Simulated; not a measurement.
**Stiffness of RaF2 from strained cells**

```
CELL_PARAMETERS angstrom
0.00000 3.18400 3.18400
3.18400 0.00000 3.18400
3.18400 3.18400 0.00000
ATOMIC_POSITIONS crystal
Ra 0.00000 0.00000 0.00000
F 0.25000 0.25000 0.25000
F 0.75000 0.75000 0.75000
```

Atom numbers follow the list: Ra1, F2, F3.

Conventional cell: a = 6.368 Å, b = 6.368 Å, c = 6.368 Å, α = 90.00°, β = 90.00°, γ = 90.00°. Ra (atom 1) is surrounded by 8 F at 2.76 Å. F (atom 2) has 4 Ra at 2.76 Å as nearest neighbours.

The cell is COD entry 1010655, as deposited and not checked against the literature; nothing was relaxed. It is an old determination, and later ones may differ.

No spin–orbit coupling, which matters for the heavy atoms here.

Level of theory: DFT, PBE, all-electron LAPW, scalar-relativistic.

Settings: a Γ-centred 8×8×8 k mesh, Fermi–Dirac smearing of 0.03 eV, basis error target 0.5 meV/atom, no spin polarisation.

The unstrained cell is at 1.82 GPa. Large strains and very small stresses are left out. Each strain is applied once, with fractional coordinates held (clamped ions), and σ below is the change of stress, positive in tension. One finite strain gives stress–strain coefficients at this pressure with an error of the order of the strain times third-order constants, a few per cent for each per cent of strain.

(1) With z strained by +1.5 % at fixed volume, the run gives σzz − σxx = 0.93 GPa and εzz − εxx = 0.0224. Which stiffness follows?

(2) Estimate the stiffness probed by this change, and the stress that it gives: x and y strained by +1 %, z held.

(3) What do those two numbers (x and y strained by +1 %, z held) give for C11, and is the cell stable to tetragonal shear?

Answers

(1) C11 − C12 = (σzz − σxx)/(εzz − εxx) = 41 GPa.

(2) σxx = 1.24 GPa, σzz = 0.82 GPa and εxx = εyy = 0.0100, so C12 = σzz/(2εxx) = 41 GPa and C11 + C12 = σxx/εxx = 124 GPa.

(3) C11 = 124 − 41 = 83 GPa and C11 − C12 = 42 GPa: positive, so stable to it.

Timing: 3 timed runs behind this (inputs of 3 atoms) took 28 to 30 s of wall time each, on one thread of Arm Neoverse V1 (where recorded). Some hosts were shared, so the times are rough. The program was a development build.
